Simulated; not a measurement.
ReSiB:
```cif
data_B4Re4Si4
_chemical_formula_sum 'Si4 B4 Re4'
_space_group_name_H-M_alt 'Cmcm'
_space_group_IT_number 63
_space_group_name_Hall '-C 2c 2'
_cell_length_a 3.05416
_cell_length_b 13.86298
_cell_length_c 3.12052
_cell_angle_alpha 90.000
_cell_angle_beta 90.000
_cell_angle_gamma 90.000
loop_
_atom_site_label
_atom_site_type_symbol
_atom_site_symmetry_multiplicity
_atom_site_Wyckoff_symbol
_atom_site_fract_x
_atom_site_fract_y
_atom_site_fract_z
_atom_site_occupancy
Si1 Si 4 c 0.00000 0.29818 0.25000 1
B1 B 4 c 0.00000 0.47944 0.25000 1
Re1 Re 4 c 0.00000 0.11620 0.25000 1
```
(The calculation used a cell of 6 atoms; values per cell refer to that cell.)

Relaxed with r²SCAN.

Problem. Tabulate the valence density and the electron localisation function along the shortest B–B contact (1.66 Å), DFT-r²SCAN with PAW potentials.

Solution. 

```tsv
distance from B (Å)	density (e/Å³)	ELF
0.17	0.48	0.01
0.25	0.64	0.07
0.33	0.79	0.25
0.42	0.90	0.50
0.50	0.96	0.69
0.58	0.98	0.80
0.66	0.98	0.86
0.75	0.98	0.89
0.83	0.97	0.89
0.91	0.98	0.89
1.00	0.98	0.86
1.08	0.98	0.80
1.16	0.96	0.69
1.25	0.90	0.50
1.33	0.79	0.25
1.41	0.64	0.07
1.49	0.48	0.01
```

The density is the valence pseudo-density with augmentation charge, so density and ELF within about 1 Å of a nucleus are not all-electron values.

The start of the workflow was typed in or built on a structure type; neither database checked (COD, Materials Project) lists it. Its standing as an ambient phase is unchecked. The cell was relaxed with r²SCAN under the symmetry of its start; its stability against distortions is not shown here. The run is not spin-polarised. Scalar-relativistic: spin–orbit coupling is off unless named, which matters more the heavier the elements.

Potentials: the earlier of the program's two PAW sets. The files were generated under PBE; for other functionals the program regenerates the frozen cores, and for LDA and PBEsol the local potential too.
